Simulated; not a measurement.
Rigid (111) slab of Ag, space group Fm-3m (No. 225):

```
Ag
1.0
     2.86690    0.00000    0.00000
    -1.43345    2.48281    0.00000
     0.00000    0.00000   24.02245
Ag
4
Direct
  0.66667 0.33333 0.35384
  0.33333 0.66667 0.45128
  0.00000 0.00000 0.54722
  0.66667 0.33333 0.64369
```

Theory: DFT PBEsol, scalar-relativistic, plane waves, PAW. Settings: cutoff 420 eV, Γ-centred mesh 12×12×1 on the computed 5-atom cell, Gaussian smearing of 0.10 eV; no spin polarisation. The cell repeats along c with a dipole correction in the vacuum.

An adatom of N is held over the places (i/3, j/3) of the 1×1 surface cell, counted from the highest atom (Ag), and only its height relaxes; one adatom per 7.1 Å². This grid misses the bridge places.

Heights over the highest slab atom in Å:

```csv
i,j=0,j=1,j=2
0,1.98,1.73,1.73
1,1.73,1.73,1.26
2,1.73,1.23,1.73
```

Q: Among these places, where is the adatom most and least stable, and how far apart in energy?

A: Lowest at (i, j) = (2, 1); highest at (0, 0), 1.01 eV above. All energies in eV:

| i | j=0 | j=1 | j=2 |
| --- | --- | --- | --- |
| 0 | 1.01 | 0.82 | 0.82 |
| 1 | 0.82 | 0.82 | 0.08 |
| 2 | 0.82 | 0.00 | 0.82 |

Spin polarisation was left out, and a magnetic state may lie lower.

Wall times, where recorded: PBEsol cell relaxation, 7.3 s; PBEsol relaxation (5 runs, 4 to 5 atoms), 24 s to 1.9 min each. They ran on 2 threads of various Arm Neoverse and Intel Xeon processors. The times give a sense of scale, and aren't a controlled comparison. The hosts were shared, and the program was a development build.
